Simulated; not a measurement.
ZrGeTe:
```cif
data_Ge2Te2Zr2
_chemical_formula_sum 'Ge2 Te2 Zr2'
_space_group_name_H-M_alt 'P4/nmm :1'
_space_group_IT_number 129
_space_group_name_Hall 'P 4ab 2ab -1ab'
_cell_length_a 3.84519
_cell_length_b 3.84519
_cell_length_c 8.54722
_cell_angle_alpha 90.000
_cell_angle_beta 90.000
_cell_angle_gamma 90.000
loop_
_space_group_symop_operation_xyz
  'x, y, z'
  '-y+1/2, x+1/2, z'
  '-x, -y, z'
  'y+1/2, -x+1/2, z'
  'x+1/2, -y+1/2, -z'
  '-y, -x, -z'
  '-x+1/2, y+1/2, -z'
  'y, x, -z'
  '-x+1/2, -y+1/2, -z'
  'y, -x, -z'
  'x+1/2, y+1/2, -z'
  '-y, x, -z'
  '-x, y, z'
  'y+1/2, x+1/2, z'
  'x, -y, z'
  '-y+1/2, -x+1/2, z'
loop_
_atom_site_label
_atom_site_type_symbol
_atom_site_symmetry_multiplicity
_atom_site_Wyckoff_symbol
_atom_site_fract_x
_atom_site_fract_y
_atom_site_fract_z
_atom_site_occupancy
Ge1 Ge 2 a 0.00000 0.00000 0.00000 1
Te1 Te 2 c 0.50000 0.00000 0.37986 1
Zr1 Zr 2 c 0.00000 0.50000 0.24820 1
```

Relaxed at zero pressure with plane-wave PAW PBEsol.

**Question.** The volume is lowered by 3 % and shape and atoms relax at that volume. What pressure results, and how do the axes share the change?

**Answer.** 3.3 GPa; a -0.9 %, b -0.9 %, c -1.2 %; the energy rises by 6 meV/atom.

**Question.** Give the new structure.

**Answer.** 
Space group P4/nmm, origin choice 1 (No. 129); a = b = 3.809 Å, c = 8.447 Å, α = β = γ = 90.00°

| atom | site | symmetry | x | y | z |
|---|---|---|---|---|---|
| Ge | 2a | -4m2 | 0.0000 | 0.0000 | 0.0000 |
| Te | 2c | 4mm | 0.5000 | 0.0000 | 0.3810 |
| Zr | 2c | 4mm | 0.0000 | 0.5000 | 0.2490 |

The phase is kept; no other phase was compared at this pressure.

The workflow started from an entry of the Crystallography Open Database (COD). Its standing as an ambient phase is unchecked. The PBEsol relaxation kept the symmetry of its start; its stability against distortions is not shown here. No spin polarisation was allowed. Scalar-relativistic: spin–orbit coupling is off unless named, which matters more the heavier the elements.

Potentials: the later of the program's two PAW sets.
